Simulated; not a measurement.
Input:

Input:
```yaml
crystal:
  lattice:
    - [-1.745, 1.745, 1.745]
    - [1.745, -1.745, 1.745]
    - [1.745, 1.745, -1.745]
  atoms:
    - { symbol: Li, position: [0.0, 0.0, 0.0] }
kpoints:
  mp_grid: { grid: [13, 13, 13] }
basis: { xc_grid: 2 }
hamiltonian:
  xc: pbesol
  pseudopotentials: { kind: paw }
scf:
  occupations: { method: gaussian, width: 0.1 }
relax:
  f_tol: 0.02
  max_steps: 150
  cell: {}
output: { eigenvalues: true }
```

Output (shortened):

```
Pseudopotential: Li, paw, valence charge 3
Functional definition: PBEsol
Crystal: 1 atoms, lattice volume = 21.254 Å³
Basis set: ecut = 420 eV, 429 PW (Γ), exchange–correlation on 48×48×48 points (8 copies of the dense FFT grid, shifted against one another)
Bands: 6, of which v1, the nominal top of the filled ones, is band 2 counted from 1 (1 counted from 0)
Symmetry: 48 space group operations
Space group: Im-3m (ITA 229), of the structure as read, at distance tolerance 2.8e-5 Å
k-points: 84 of 2197
SCF iter   1: F=—  HF=-202.998237 eV  |F-HF|=—  |Δ(HF+E_count)|=         —  Δρ=1.41e-3  dr2=1.28e-4  ethr=1.77e-3  ⟨swp⟩=4.0  Hψ=3917  notcnv=0
preconditioner: auto → none
SCF iter   2: F=—  HF=-202.997749 eV  |F-HF|=—  |Δ(HF+E_count)|=   4.89e-4  Δρ=5.44e-4  dr2=1.81e-5  ethr=4.27e-6  ⟨swp⟩=2.2  Hψ=1279  notcnv=0
SCF iter   3: F=—  HF=-202.997664 eV  |F-HF|=—  |Δ(HF+E_count)|=   8.44e-5  Δρ=1.87e-5  dr2=4.42e-8  ethr=6.04e-7  ⟨swp⟩=2.0  Hψ=603  notcnv=0  defer=1
iter 4 did not close the SCF: its close was put off for the readings that it lacked (scf_convergence_deferred on its scf_iter line)
SCF iter   4: F=-202.997665 eV  HF=-202.997665 eV  |F-HF|=6.57e-10  |Δ(HF+E_count)|=   5.40e-7  Δρ=1.65e-6  dr2=3.47e-10  ethr=1.47e-9  ⟨swp⟩=2.0  Hψ=602  notcnv=0  defer=1
iter 5 did not close the SCF: its close was put off for the readings that it lacked (scf_convergence_deferred on its scf_iter line)
SCF iter   5: F=-202.997665 eV  HF=-202.997665 eV  |F-HF|=5.68e-14  |Δ(HF+E_count)|=  7.02e-10  Δρ=2.31e-8  dr2=3.48e-14  ethr=1.16e-11  ⟨swp⟩=2.5  Hψ=605  notcnv=0  defer=1
SCF iter   6: F=-202.997665 eV  HF=-202.997665 eV  |F-HF|=1.14e-13  |Δ(HF+E_count)|=  2.84e-14  Δρ=7.95e-10  dr2=7.23e-17  ethr=1.00e-12  ⟨swp⟩=1.7  Hψ=1536  notcnv=0
SCF 1 converged in 6 iterations: F = -202.997665 eV  dr2 = 7.23e-17
relax step   1: F+E_penalty+E_count = -202.99766483 eV  Δ(F+E_penalty+E_count) = +0.000e0 eV  max|allowed force component| = 0.000e0 eV/Å  Δτ_max = 0.0000 Å  P = -0.639 GPa  Ω = 21.254 Å³  (6 SCF iters, accepted)
Crystal: 1 atoms, lattice volume = 20.798 Å³
Basis set: ecut = 420 eV, 381 PW (Γ), exchange–correlation on 48×48×48 points (8 copies of the dense FFT grid, shifted against one another)
iter 1 solved again at ethr=1.19e-7 eV; its pass at ethr=3.10e-3 eV (dr2=3.57e-6 eV) is discarded
SCF iter   1: F=—  HF=-202.999135 eV  |F-HF|=—  |Δ(HF+E_count)|=         —  Δρ=1.20e-4  dr2=3.42e-6  ethr=1.19e-7  ⟨swp⟩=2.1  Hψ=5248  notcnv=0
preconditioner: auto → none
SCF iter   2: F=—  HF=-202.999131 eV  |F-HF|=—  |Δ(HF+E_count)|=   3.83e-6  Δρ=5.85e-5  dr2=8.18e-7  ethr=1.14e-7  ⟨swp⟩=1.0  Hψ=508  notcnv=0
SCF iter   3: F=-202.999130 eV  HF=-202.999130 eV  |F-HF|=4.02e-10  |Δ(HF+E_count)|=   1.29e-6  Δρ=1.83e-6  dr2=2.06e-10  ethr=3.33e-9  ⟨swp⟩=1.7  Hψ=1424  notcnv=0
SCF 2 converged in 3 iterations: F = -202.999130 eV  dr2 = 2.06e-10
relax step   2: F+E_penalty+E_count = -202.99912982 eV  Δ(F+E_penalty+E_count) = -1.465e-3 eV  max|allowed force component| = 0.000e0 eV/Å  Δτ_max = 0.0000 Å  P = -0.380 GPa  Ω = 20.798 Å³  energy of the carried Pulay correction = +9.262e-6 eV  (3 SCF iters, …
Crystal: 1 atoms, lattice volume = 20.165 Å³
iter 1 solved again at ethr=2.64e-7 eV; its pass at ethr=3.10e-3 eV (dr2=7.92e-6 eV) is discarded
SCF iter   1: F=—  HF=-202.999874 eV  |F-HF|=—  |Δ(HF+E_count)|=         —  Δρ=1.82e-4  dr2=7.75e-6  ethr=2.64e-7  ⟨swp⟩=2.0  Hψ=5251  notcnv=0
preconditioner: auto → none
SCF iter   2: F=—  HF=-202.999865 eV  |F-HF|=—  |Δ(HF+E_count)|=   8.56e-6  Δρ=8.96e-5  dr2=1.86e-6  ethr=2.58e-7  ⟨swp⟩=1.0  Hψ=506  notcnv=0
SCF iter   3: F=-202.999863 eV  HF=-202.999863 eV  |F-HF|=9.76e-10  |Δ(HF+E_count)|=   2.63e-6  Δρ=2.98e-6  dr2=5.25e-10  ethr=3.33e-9  ⟨swp⟩=2.1  Hψ=1466  notcnv=0
SCF 3 converged in 3 iterations: F = -202.999863 eV  dr2 = 5.25e-10
relax step   3: F+E_penalty+E_count = -202.99986271 eV  Δ(F+E_penalty+E_count) = -7.329e-4 eV  max|allowed force component| = 0.000e0 eV/Å  Δτ_max = 0.0000 Å  P = +0.025 GPa  Ω = 20.165 Å³  energy of the carried Pulay correction = +2.270e-5 eV  (3 SCF iters, …
Crystal: 1 atoms, lattice volume = 20.165 Å³
Basis set: ecut = 420 eV, 381 PW (Γ), exchange–correlation on 40×40×40 points (8 copies of the dense FFT grid, shifted against one another)
iter 1 solved again at ethr=9.80e-11 eV; its pass at ethr=3.10e-3 eV (dr2=2.94e-9 eV) is discarded
SCF iter   1: F=—  HF=-202.999842 eV  |F-HF|=—  |Δ(HF+E_count)|=         —  Δρ=8.06e-6  dr2=2.09e-9  ethr=9.80e-11  ⟨swp⟩=3.3  Hψ=5619  notcnv=0
preconditioner: auto → none
SCF iter   2: F=—  HF=-202.999836 eV  |F-HF|=—  |Δ(HF+E_count)|=   5.82e-6  Δρ=4.54e-6  dr2=7.64e-10  ethr=6.95e-11  ⟨swp⟩=2.0  Hψ=637  notcnv=0
SCF iter   3: F=-202.999836 eV  HF=-202.999836 eV  |F-HF|=8.95e-12  |Δ(HF+E_count)|=   1.31e-9  Δρ=3.44e-7  dr2=6.03e-12  ethr=1.00e-12  ⟨swp⟩=2.9  Hψ=1594  notcnv=0
SCF 4 converged in 3 iterations: F = -202.999836 eV  dr2 = 6.03e-12
relax step   4: F+E_penalty+E_count = -202.99983635 eV  Δ(F+E_penalty+E_count) = +2.636e-5 eV  max|allowed force component| = 0.000e0 eV/Å  Δτ_max = 0.0000 Å  P = +0.026 GPa  Ω = 20.165 Å³  stress off target by 2.59e-2 GPa  SCF on the basis re-selected at …
basis re-selected at this cell: Δ(F+E_penalty+E_count) = +2.636e-5 eV, ΔP = +0.001 GPa vs the last step
SCF converged after 3 iterations
Stability not checked: this state was not tested for a lower state beside it, because too few of the mixer's solves of this state at the end of the SCF gave a …
Free energy (F): -202.999836 eV
Harris-Foulkes:  -202.999836 eV  (|F-HF|=8.95e-12)
Internal energy: -202.997698 eV  (E = F + TS)
E sigma→0 (E₀):  -202.998767 eV
Entropy (-TS):   -0.002138 eV (-2.138 meV/atom)
Fermi energy:    1.095428 eV
--- Per-component energies (eV) ---
  E_band       = -90.092768
  E_kinetic    = 21.184872
  E_local      = -131.811283  (includes V_loc(G=0)·N_el)
  E_nonlocal   = -33.194565
  E_hartree    = 39.075815
  E_xc         = -9.898237
  E_vxc        = -12.815603  (∫ρ·V_xc dr)
  E_paw        = -19.589912  (= ΣΔE_a)
  E_vpaw       = -11.607853  (= ΣTr[D̂ρ^β])
  E_aug_tail   = 0.000007  (compensation charges beyond the density's cutoff)
  E_ewald      = -68.764395
  E_smearing   = -0.002138  (= −TS)
  E_closure    = 0.000000  (closes the sum)
  Σ components = -202.999836   (vs F -202.999836, Δ=0.00e0)
  [band-id]    e_kinetic+e_local+e_nonlocal+2·e_hartree+e_vxc+e_vpaw+e_augmentation_tail = -90.092796   (vs E_band -90.092768, Δ=-2.77e-5)
--- Forces (eV/Å), atoms counted from 1 ---
  atom   1  Li     0.00000000     0.00000000     0.00000000
  max |Σ_I F_I| component: 0.0 eV/Å
--- Stress (GPa, compression-positive) ---
        0.025936       0.000000       0.000000
        0.000000       0.025936       0.000000
        0.000000       0.000000       0.025936
  P = ⅓ Tr σ = 0.0259 GPa (0.259 kbar)
--- Band table (eV; the first three rows and the last of 84) ---
  k-point 0: bands = ["-44.8911", "-2.5332", "15.7680", "15.7680", "15.7680", "20.4383"]
  k-point 1: bands = ["-44.8899", "-2.4211", "14.9813", "15.2105", "15.5665", "18.9926"]
  k-point 2: bands = ["-44.8866", "-2.0842", "12.8669", "14.1534", "15.0207", "17.7218"]
  k-point 83: bands = ["-44.8566", "5.8035", "6.6606", "6.6606", "8.9025", "9.7142"]
--- Relaxed structure (3 steps of the walk, 3 accepted, 1 SCFs on fresh bases) ---
  F+E_penalty+E_count = -202.99983635 eV   max|allowed force component| = 0.000e0 eV/Å   (the final SCF, on the basis selected at the relaxed cell)
  cell:  # Å, volume = 20.1652 Å³
    - [-1.714670223382114, 1.714670223382114, 1.714670223382114]
    - [1.714670223382114, -1.714670223382114, 1.714670223382114]
    - [1.714670223382114, 1.714670223382114, -1.714670223382114]
  atoms:
    - { symbol: Li, position: [0.0, 0.0, 0.0] }
```

Cost: around 3 core-seconds (rough) on shared cores.

The cell was relaxed with PBEsol under the symmetry of its start.

Potentials: the later of the program's two PAW sets.

The program is a plane-wave DFT code.
